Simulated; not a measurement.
CaSe, P-3m1 layer, relaxed and computed with two functionals (plane waves, PAW).

```
functional  a (Å)  thickness (Å)  gap (eV)  IP (eV)
----------  -----  -------------  --------  -------
PBE             ?              ?         ?        ?
r²SCAN+D4   4.869           3.15      3.95     5.77
```

Q: Complete the blanks.

A: 
- PBE, a (Å): 4.898
- PBE, thickness (Å): 3.17
- PBE, gap (eV): 3.37
- PBE, IP (eV): 5.54

All cells were relaxed under the symmetry of their starts (and spin orders); stability against distortions was not tested throughout. Spin–orbit coupling is left out wherever it is not named. Constructed layers (a layer type filled with these elements): CaSe, P-3m1 layer; CaSe, P-3m1 layer.

Potentials: the later of the program's two PAW sets.

The program is a plane-wave DFT code.
